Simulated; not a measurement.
**HPbNO4 (P1) at 4 levels of theory**

One geometry, relaxed with PBE; plane waves with PAW potentials, scalar-relativistic unless the row names spin-orbit coupling. No spin polarisation but for the spin–orbit row. Gaps are the least over mesh and band path; pressure is positive in compression, and isn't given for hybrids.

```xyz
7
Lattice="4.1992 0.1112 0.1682 1.9160 3.8913 0.1257 1.7609 1.2526 6.3727" Properties=species:S:1:pos:R:3 pbc="T T T"
H     6.1559    3.5396    4.2374
Pb    3.9410    4.7367    5.7713
N     2.1622    1.5295    2.0021
O     6.1170    3.6060    5.2180
O     2.2526    1.0554    0.8130
O     2.1821    0.7481    2.9791
O     2.0545    2.7723    2.1460
```

| level | cutoff (eV) | k mesh | gap (eV) | pressure (GPa) |
| --- | --- | --- | --- | --- |
| PBE | 420 | 6×6×4 | 2.82 | 0.0 |

Task: What comes out on the same cell with r2SCAN, HSE06, PBE with spin-orbit coupling?

Result:
```
                       level  cutoff (eV)  k mesh  gap (eV)  pressure (GPa)
                      r2SCAN          500   6×6×4      3.15            -3.2
                       HSE06          420   6×6×4      4.13               -
PBE with spin-orbit coupling          420   6×6×4      2.65             0.0
```

Spin-orbit coupling matters for the bands of heavy elements and enters only rows that name it.

It was reached by relaxing an invented guess, and it needn't be the stable form of this composition.

Wall times with 7 atoms in the input, where recorded: PBE single point, 28 s on 5 threads; PBE single point with spin-orbit coupling, 30 s on 5 threads; r2SCAN single point, 41 s on 5 threads; HSE06 single point, 4 min on 5 threads; PBE cell relaxation (2 runs), 3.5 to 6 min each on one thread. They ran on Intel Xeon 6975P-C (Granite Rapids). Each time covers all that its run computed. The hosts were shared, and the program was a development build.
